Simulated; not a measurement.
**Energy ranking of Ge3Pd structures**

Computed with DFT PBE, scalar-relativistic, plane waves, PAW. All cells share a 420 eV cutoff and Γ-centred k meshes spaced at most about 0.3 Å⁻¹ (about 0.25 or finer for metals, 2π included). No spin polarisation.

The zero of energy is the elements' standard structures at the same level; no fitted shifts are applied.

Temperature and zero-point effects are left out. The comparison covers the computed candidates alone. The k mesh leaves some 4 meV/atom of noise in the energy of each metallic cell.

Invented guesses were relaxed alike, and ends that match in structure were merged. ΔE counts from the first row. Coordination counts Ge atoms around Pd (those within 1.25 times the shortest such distance or 1.15 times the sum of covalent radii, 1.27 where that leaves under three; a plus sign parts nearer from farther groups). The ends were matched against large subsets of the Crystallography Open Database and the Materials Project, so a missing match doesn't prove that a structure is unreported.

```csv
#,reached from,type and space group,atoms,Å³/atom,coordination,ΔE (meV/atom),gap on mesh (eV),in databases
1,a cell proposed by chemical analogy,Cmce (No. 64),16,18.8,Pd 8,0,0.00,no match
2,a cell proposed by chemical analogy,Im-3 (No. 204),16,20.8,Pd 6,69,0.00,no match
3,AgTe3 type (R3m),R3m (No. 160),4,18.2,Pd 9,134,0.00,no match
4,random cell,P-62m (No. 189),4,18.7,Pd 6,156,0.00,no match
5,random cell,P4/mmm (No. 123),4,18.5,Pd 6,170,0.00,no match
6,random cell,P4mm (No. 99),4,18.2,Pd 4+4+4,186,0.00,loose match only
7,Ti3Ir type (Pm-3n),"A15, Pm-3n (No. 223)",8,18.0,Pd 12,192,0.00,no match
8,random cell,"Cu3Au (L1_2), Pm-3m (No. 221)",4,17.8,Pd 12,197,0.00,loose match only
```

The lowest: Space group Cmce (No. 64), orthorhombic, a = 16.248 Å, b = 6.073 Å, c = 6.085 Å. Ge on a site of symmetry 2 is surrounded by 4 Pd at 2.68–2.71 Å and 6 Ge at 2.90–3.04 Å; Ge on a site of symmetry 1 is surrounded by 2 Ge at 2.56–2.64 Å, 2 Pd at 2.58 Å, 1 Ge at 2.90 Å and 4 Ge at 3.26 Å; Pd is surrounded by 8 Ge at 2.58–2.71 Å. Its energy over the elements is −0.12 eV/atom. Whether it is stable depends on the other phases of the system, which aren't compared here. An observed structure of this formula, if there is one, may be missing.

```cif
data_structure
_symmetry_space_group_name_H-M 'Cmce'
_symmetry_Int_Tables_number 64
_cell_length_a 16.2484
_cell_length_b 6.0728
_cell_length_c 6.0848
_cell_angle_alpha 90.000
_cell_angle_beta 90.000
_cell_angle_gamma 90.000
_cell_volume 600.41
loop_
_atom_site_label
_atom_site_type_symbol
_atom_site_symmetry_multiplicity
_atom_site_Wyckoff_symbol
_atom_site_fract_x
_atom_site_fract_y
_atom_site_fract_z
_atom_site_occupancy
Ge1 Ge 8 e 0.25000 0.24537 0.25000 1
Ge2 Ge 16 g 0.07877 0.34661 0.84646 1
Pd1 Pd 8 d 0.15004 0.50000 0.50000 1
```

The second: Space group Im-3 (No. 204), cubic, a = 8.731 Å. Ge has 2 Pd at 2.52 Å and 2 Ge at 2.59–2.60 Å; Pd is surrounded by 6 Ge at 2.52 Å. Counting Ge atoms around Pd, the first has Pd 8 and the second has Pd 6. The first and the second both hold Ge–Ge units of three or more atoms. Cells relaxed within their symmetry can be saddle points.

```cif
data_structure
_symmetry_space_group_name_H-M 'Im-3'
_symmetry_Int_Tables_number 204
_cell_length_a 8.7313
_cell_length_b 8.7313
_cell_length_c 8.7313
_cell_angle_alpha 90.000
_cell_angle_beta 90.000
_cell_angle_gamma 90.000
_cell_volume 665.63
loop_
_atom_site_label
_atom_site_type_symbol
_atom_site_symmetry_multiplicity
_atom_site_Wyckoff_symbol
_atom_site_fract_x
_atom_site_fract_y
_atom_site_fract_z
_atom_site_occupancy
Ge1 Ge 24 g 0.50000 0.14905 0.35188 1
Pd1 Pd 8 c 0.75000 0.25000 0.25000 1
```

Some types were kept out of the candidates beforehand, so the set may lack a known form.
